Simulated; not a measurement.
Input file for the program:

Input:
```yaml
crystal:
  lattice:
    - [0.0, 1.7120546089, 1.7120546089]
    - [1.7120546089, 0.0, 1.7120546089]
    - [1.7120546089, 1.7120546089, 0.0]
  atoms:
    - { symbol: Ni, position: [0.0, 0.0, 0.0], spin: 0.64 }
kpoints:
  mp_grid: { grid: [20, 20, 20] }
  band_path:
    path:
      - [[0.0, 0.0, 0.0], [0.5, 0.0, 0.5], [0.625, 0.25, 0.625]]  # Γ-X-U
      - [[0.375, 0.375, 0.75], [0.0, 0.0, 0.0], [0.5, 0.5, 0.5], [0.5, 0.25, 0.75], [0.5, 0.0, 0.5]]  # K-Γ-L-W-X
    npoints: 18
basis: { xc_grid: 2 }
hamiltonian:
  xc: lda
  pseudopotentials: { kind: paw }
magnetization: { spin_polarized: true }
scf:
  n_extra_bands: 9
  convergence: { dr2_threshold: 0.0000000001 }
  occupations: { method: gaussian, width: 0.1 }
checkpoint: { write: metal.run }
output:
  forces: true
  stress: true
  eigenvalues: true
  cutoff_correction: 700 eV
  dos:
    e_range: [-15.0, 12.0]
    de: 0.05
    nscf_kmesh: { grid: [31, 31, 31] }
    projected: { site_lists: { cell: [Ni] } }
```

Output (shortened):

```
Pseudopotential: Ni, paw, valence charge 18
Functional definition: SPW92
Crystal: 1 atoms, lattice volume = 10.037 Å³
Basis set: ecut = 420 eV, 181 PW (Γ), exchange–correlation on 36×36×36 points (8 copies of the dense FFT grid, shifted against one another)
Bands: 18, of which v1, the nominal top of the filled ones, is band 9 counted from 1 (8 counted from 0)
Symmetry: 48 space group operations
Space group: Fm-3m (ITA 225), of the structure as read, at distance tolerance 2.2e-5 Å
k-points: 256 of 8000
Starting moments: Σ|m| = 0.64 μB on 1 of 1 site
SCF iter   1: F=—  HF=-5772.738544 eV  |F-HF|=—  |Δ(HF+E_count)|=         —  Δρ=1.30e-1 (↑3.28e-2 ↓1.30e-1)  dr2=1.48e0  dr2_m=2.32e-1  M=0.807 μB ∫|m|=0.858 μB  β_m=0.30  ethr=3.10e-3  ⟨swp⟩=5.3  Hψ=45093  notcnv=0  defer=202
Mixer restart at iter 1: flushing history
preconditioner: auto → none
SCF iter   2: F=—  HF=-5772.371777 eV  |F-HF|=—  |Δ(HF+E_count)|=   3.67e-1  Δρ=7.01e-2 (↑7.01e-2 ↓4.52e-2)  dr2=6.49e-1  dr2_m=1.69e-2  M=0.671 μB ∫|m|=0.716 μB  β_m=0.25  ethr=3.10e-3  ⟨swp⟩=3.1  Hψ=19957  notcnv=0  defer=1723
SCF iter   3: F=—  HF=-5772.555653 eV  |F-HF|=—  |Δ(HF+E_count)|=   1.84e-1  Δρ=2.56e-2 (↑2.56e-2 ↓9.47e-3)  dr2=2.79e-2  dr2_m=1.72e-2  M=0.679 μB ∫|m|=0.729 μB  β_m=0.46  ethr=3.10e-3  ⟨swp⟩=2.1  Hψ=13831  notcnv=0  defer=1712
SCF iter   4: F=—  HF=-5773.175421 eV  |F-HF|=—  |Δ(HF+E_count)|=   6.20e-1  Δρ=1.56e-2 (↑1.56e-2 ↓1.21e-2)  dr2=4.39e-2  dr2_m=5.33e-4  M=0.650 μB ∫|m|=0.704 μB  β_m=0.42  ethr=1.55e-4  ⟨swp⟩=2.3  Hψ=17639  notcnv=0  defer=1714
SCF iter   5: F=—  HF=-5773.366605 eV  |F-HF|=—  |Δ(HF+E_count)|=   1.91e-1  Δρ=5.03e-3 (↑4.91e-3 ↓5.03e-3)  dr2=3.45e-5  dr2_m=2.24e-3  M=0.629 μB ∫|m|=0.686 μB  β_m=0.54  ethr=1.55e-4  ⟨swp⟩=2.5  Hψ=15781  notcnv=0  defer=1591
SCF iter   6: F=—  HF=-5773.381712 eV  |F-HF|=—  |Δ(HF+E_count)|=   1.51e-2  Δρ=8.76e-3 (↑1.98e-3 ↓8.76e-3)  dr2=3.24e-3  dr2_m=2.41e-3  M=0.616 μB ∫|m|=0.674 μB  β_m=0.54  ethr=1.92e-7  ⟨swp⟩=2.1  Hψ=14282  notcnv=0  defer=1575
SCF iter   7: F=—  HF=-5773.382262 eV  |F-HF|=—  |Δ(HF+E_count)|=   5.49e-4  Δρ=6.36e-4 (↑1.18e-4 ↓6.36e-4)  dr2=1.72e-5  dr2_m=1.17e-5  M=0.614 μB ∫|m|=0.673 μB  β_m=0.60  ethr=1.92e-7  ⟨swp⟩=2.4  Hψ=14374  notcnv=0  defer=1580
SCF iter   8: F=—  HF=-5773.382262 eV  |F-HF|=—  |Δ(HF+E_count)|=   7.12e-7  Δρ=8.13e-5 (↑1.96e-5 ↓8.13e-5)  dr2=4.40e-7  dr2_m=1.32e-7  M=0.614 μB ∫|m|=0.673 μB  β_m=0.80  ethr=9.54e-8  ⟨swp⟩=1.7  Hψ=10297  notcnv=0  defer=1580
SCF iter  13: F=-5773.382263 eV  HF=-5773.382263 eV  |F-HF|=0.00e0  |Δ(HF+E_count)|=  1.82e-12  Δρ=2.45e-8 (↑1.72e-8 ↓2.45e-8)  dr2=1.01e-13  dr2_m=1.83e-15  M=0.614 μB ∫|m|=0.673 μB  ethr=1.00e-12  ⟨swp⟩=5.5  Hψ=35661  notcnv=0
SCF 1 converged in 13 iterations: F = -5773.382263 eV  dr2 = 1.01e-13
NSCF: frozen V_eff on 110 k-points
NSCF: frozen V_eff on 816 k-points
SCF converged after 13 iterations
Magnetization: 0.6138 μB (9.3069 up, 8.6931 down)
Absolute magnetization: 0.6736 μB (∫|ρ↑−ρ↓|, with the PAW one-centre terms)
Spin contamination: 0.0038 ħ² per cell (⟨S²⟩ above its minimum at these occupations)
Per-site moments (μB) at R_I (Å): [(0.6402079873735897, 0.9987494745647698)]
Free energy (F): -5773.382263 eV
Harris-Foulkes:  -5773.382263 eV  (|F-HF|=0.00e0)
Internal energy: -5773.374010 eV  (E = F + TS)
E sigma→0 (E₀):  -5773.378137 eV
Entropy (-TS):   -0.008253 eV (-8.253 meV/atom)
Estimated correction to a cutoff of 700 eV: -0.003115 eV
Fermi energy:    19.627750 eV
--- Per-component energies (eV) ---
  E_band       = -257.184302
  E_kinetic    = 284.480413
  E_local      = -3304.744553  (includes V_loc(G=0)·N_el)
  E_nonlocal   = 637.751408
  E_hartree    = 1379.789437
  E_xc         = -85.441236
  E_vxc        = -110.621978  (∫ρ·V_xc dr)
  E_paw        = -1562.115741  (= ΣΔE_a)
  E_vpaw       = -523.629188  (= ΣTr[D̂ρ^β])
  E_aug_tail   = 0.000699  (compensation charges beyond the density's cutoff)
  E_ewald      = -3123.528558
  E_core_change = 0.434120  (= ΣΔE_core)
  E_smearing   = -0.008253  (= −TS)
  E_closure    = 0.000000  (closes the sum)
  Σ components = -5773.382263   (vs F -5773.382263, Δ=0.00e0)
  [band-id]    e_kinetic+e_local+e_nonlocal+2·e_hartree+e_vxc+e_vpaw+e_augmentation_tail = -257.184326   (vs E_band -257.184302, Δ=-2.39e-5)
--- Forces (eV/Å), atoms counted from 1 ---
  atom   1  Ni     0.00000000     0.00000000     0.00000000
  max |Σ_I F_I| component: 0.0 eV/Å
--- Stress (GPa, compression-positive) ---
       -0.005125       0.000000       0.000000
        0.000000      -0.005125       0.000000
        0.000000       0.000000      -0.005125
  P = ⅓ Tr σ = -0.0051 GPa (-0.051 kbar)
--- Band table (eV; the first three rows and the last of 512) ---
  k-point 0 ↑: bands = ["-83.3139", "-43.9507", "-43.9507", "-43.9507", "9.9350", "17.0011", "17.0011", "17.0011", "18.3082", "18.3082", "43.8428", "48.3237", "48.3237", "48.3237", "51.0614", "51.0614", "51.0614", "54.4930"]
  k-point 1 ↑: bands = ["-83.3127", "-43.9582", "-43.9518", "-43.9518", "10.0393", "16.9713", "17.0265", "17.0265", "18.2970", "18.2970", "43.5904", "46.8884", "48.0697", "48.0697", "51.4247", "51.4247", "51.9833", "55.3079"]
  k-point 2 ↑: bands = ["-83.3091", "-43.9799", "-43.9549", "-43.9549", "10.3480", "16.8889", "17.0949", "17.0949", "18.2710", "18.2710", "42.3246", "45.4391", "47.5514", "47.5514", "52.2067", "52.2067", "52.3787", "57.8107"]
  k-point 255 ↓: bands = ["-82.4674", "-43.3994", "-43.3994", "-43.3125", "15.8260", "16.7927", "16.7927", "18.8051", "20.0282", "28.0137", "28.0137", "30.4077", "31.6311", "51.1387", "51.1387", "53.9883", "59.2051", "70.7950"]
```

Cost: very roughly 40 core-seconds on shared cores.

The cell was relaxed with LDA under the symmetry of its start. Magnetic state: ferromagnetic, chosen from 3 collinear starts compared on coarse meshes (ties went to the first, and starts can fall back to one state), not a proven ground state. Textbook magnetic order: ferromagnetic.

Potentials: the later of the program's two PAW sets.

The program is a plane-wave DFT code.
